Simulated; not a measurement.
Relaxed NbP (NbAs type, space group I4_1md):

```yaml
crystal:
  lattice:
    - [-1.67354, 1.67354, 5.71338]
    - [1.67354, -1.67354, 5.71338]
    - [1.67354, 1.67354, -5.71338]
  atoms:
    - { symbol: Nb, position: [0.99928, 0.99928, 0.00000] }
    - { symbol: Nb, position: [0.74928, 0.24928, 0.50000] }
    - { symbol: P, position: [0.41672, 0.41672, 0.00000] }
    - { symbol: P, position: [0.16672, 0.66672, 0.50000] }
```

In this cell atom 1 (Nb, nearest neighbour P at 2.542 Å; its periodic images, 3.3 Å or more away, move with it) is moved by u·(1.000, 0.000, 0.000) + v·(0.000, 1.000, 0.000); the rest is frozen.

These are PBE (plane waves to 420 eV, PAW, scalar-relativistic) values and carry that method's errors. k mesh 16×16×16 (Γ-centred), Fermi-Dirac smearing 0.05 eV. Energies are smeared free energies. With partly filled bands, energies and forces of such displacements shift with the k mesh and the smearing. At this level the bands of NbP touch or barely overlap. NbP is run without spin polarisation. NbP was placed on the NbAs prototype; in this space group it isn't among the measured cells at hand, so whether it has been observed is unchecked. NbP was relaxed with its symmetry unable to fall. The zero of ΔE is the undisplaced structure. Axes are in Å.

### Question
What ΔE (meV/cell) does the calculation give at all points of the grid u = -0.380, -0.190, 0.000, 0.190, 0.380 by v = -0.380, -0.190, 0.000, 0.190, 0.380?

### Answer
ΔE (meV/cell), with u across and v down:

```csv
v \ u,-0.380,-0.190,0.000,0.190,0.380
-0.380,2278,1236,886,1236,2278
-0.190,1359,499,213,499,1359
0.000,1059,262,0,262,1059
0.190,1359,499,213,499,1359
0.380,2278,1236,886,1236,2278
```

(For displaced atoms, the force is minus the slope of the energy, and its curvature is a force constant, which sets phonon frequencies.)
